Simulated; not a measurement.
**AlPt: computed property card**

AlPt:
```
CELL_PARAMETERS angstrom
      0.00000     2.54732     2.54732
      2.54732     0.00000     2.54732
      2.54732     2.54732     0.00000
ATOMIC_POSITIONS crystal
  Pt 0.00000 0.00000 0.00000
  Al 0.50000 0.50000 0.50000
```

Space group Fm-3m (No. 225), rock salt; conventional cell a = b = c = 5.0946 Å, α = β = γ = 90.00°.

Method: the unnamed program at the r²SCAN level (PAW). The cell and atoms are relaxed at this level. Other levels are named where they apply.

### Cell and energy

- Volume per atom = 16.53 Å³
- Density = 11.15 g/cm³
- Formation energy from the elements (no fitted shifts) = -0.62 eV/atom

### Electronic structure

- Electronic character = metallic (no gap)
- Density of states at the Fermi level = 0.37 states/eV per atom (mean over ±0.08 eV)
- Gap with spin–orbit coupling = none (metallic)

### Mechanics

* **Bulk modulus (Birch–Murnaghan fit)**: 147 GPa
* **Pressure derivative B′**: 4.6
* **Elastic constants (relaxed ions, GPa)**: C11 = 278, C12 = 81.3, C44 = 4.5
* **Mechanical stability**: stable (all eigenvalues of C positive)

### Charges

Bader charges: Pt -2.01, Al +2.01 e

The start of the workflow was typed in or built on a structure type; neither database checked (COD, Materials Project) lists it. Whether it is the stable phase at ambient conditions was not checked. The r²SCAN relaxation kept the symmetry of its start; its stability against distortions is not shown here. The run is not spin-polarised. As this level gives no gap, shear constants depend on the k-mesh and smearing (Fermi–Dirac, 0.1 eV here). The references are the lowest solids computed at this level, not always the standard phases. Spin–orbit coupling is left out wherever it is not named.

Potentials: the earlier of the program's two PAW sets. The files were generated under PBE; for other functionals the program regenerates the frozen cores, and for LDA and PBEsol the local potential too.
